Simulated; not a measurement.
# Relaxation of PaGe₂ from a AlB2-type start, step by step

Level of theory: DFT, PBE+U (U_eff = 2 eV on Pa 5f), scalar-relativistic, collinear spin; plane waves to 420 eV with PAW datasets, 6×6×4 k-mesh, Gaussian smearing of 0.05 eV; PAW files: the program's generated set soft_2.

The start was a prototype's sites filled with these elements, not a measured cell.

```yaml
crystal:
  lattice:
    - [4.2895144131, 0.0, 0.0]
    - [-2.1447572066, 3.7148284517, 0.0]
    - [0.0, 0.0, 4.6445234763]
  atoms:
    - { symbol: Pa, position: [0.0, 0.0, 0.0], spin: 1.23 }
    - { symbol: Ge, position: [0.3333333333, 0.6666666667, 0.5] }
    - { symbol: Ge, position: [0.6666666667, 0.3333333333, 0.5] }
basis:
  ecutwfc: 420
  ecutrho_ratio: 4
kpoints:
  mp_grid: { grid: [6, 6, 4] }
hamiltonian:
  xc: pbe
  hubbard: { sites: [{ species: Pa, l: f, u_eff: 2.0 }] }
scf:
  occupations: { method: gaussian, width: 0.05 }
  lower_state_search: "off"
output:
  forces: true
  stress: true
  eigenvalues: true
  populations: true
magnetization:
  spin_polarized: true
relax:
  f_tol: 0.04
  max_steps: 40
  cell: { stress_tol: 0.4, fix: [volume] }
checkpoint:
  read: start.run
```

Launched as:
```sh
dft run input.yaml --threads 2 --pin off --max-ram 3072MiB --backend cpu --events-out ev --progress --plain --runs-dir out
```

Positions (Å) and forces (eV/Å) at the first step:

```xyz
3
Lattice="4.290 0.000 0.000 -2.145 3.715 0.000 0.000 0.000 4.645" Properties=species:S:1:pos:R:3:forces:R:3 pbc="T T T"
Pa    0.000    0.000    0.000    0.000    0.000    0.000
Ge    0.000    2.477    2.322    0.049    0.028    0.000
Ge    2.145    1.238    2.322   -0.049   -0.028    0.000
```

Task: Where does the relaxation end?

Result: After 9 further evaluations the energy is 135.2 meV/atom lower and the largest force component 0.014 eV/Å; space group Cmmm. The volume was held, and the pressure there is -6.6 GPa, so this isn't the equilibrium cell.
```xyz
3
Lattice="4.527 -0.052 0.000 -2.308 3.998 0.000 0.000 0.000 4.116" Properties=species:S:1:pos:R:3 pbc="T T T"
Pa    0.000    0.000    0.000
Ge   -0.006    2.662    2.058
Ge    2.225    1.285    2.058
```

The course:

```csv
step,E − E(end) (meV/atom),largest force component (eV/Å),P (GPa),a (Å),b (Å),c (Å),accepted
1,135.20,0.049,-5.88,4.290,4.290,4.645,yes
2,51.27,0.011,-6.31,4.396,4.397,4.421,yes
3,5.11,0.015,-6.60,4.509,4.510,4.203,yes
4,1.57,0.032,-6.64,4.562,4.567,4.103,yes
5,1.41,0.033,-6.64,4.558,4.573,4.104,yes
6,0.70,0.004,-6.62,4.546,4.592,4.108,yes
7,12.74,0.448,-6.40,4.456,4.731,4.142,no
8,0.40,0.044,-6.62,4.522,4.622,4.120,yes
9,0.31,0.015,-6.63,4.527,4.616,4.116,yes
10,0.00,0.014,-6.60,4.527,4.616,4.116,yes
```

Late in the path the plane-wave basis is renewed for the changed cell, which shifts energy and pressure at the same geometry (Pulay error), so rows before the renewal hold an offset.

The run read the state of its open shells from an earlier run, which isn't shown.

Step 5 in full:

```xyz
3
Lattice="4.558 -0.009 0.000 -2.287 3.961 0.000 0.000 0.000 4.104" Properties=species:S:1:pos:R:3:forces:R:3 pbc="T T T"
Pa    0.000    0.000    0.000    0.000    0.000    0.000
Ge   -0.002    2.639    2.052    0.033    0.019    0.000
Ge    2.274    1.313    2.052   -0.033   -0.019    0.000
```

It ran for 79 s on 2 threads of Arm Neoverse V1, on a shared host, peak memory 0.55 GiB.

A lower electronic state was seen at or near this cell, so these numbers belong to a metastable solution. No spin–orbit coupling, a notable omission for heavy elements. The order of the orbitals lowers the symmetry: the run keeps 8 of the 24 point operations that the cell and its moments have. Site moments are of spin, integrated over atomic spheres. The k-mesh is coarse, so small energy differences aren't converged.
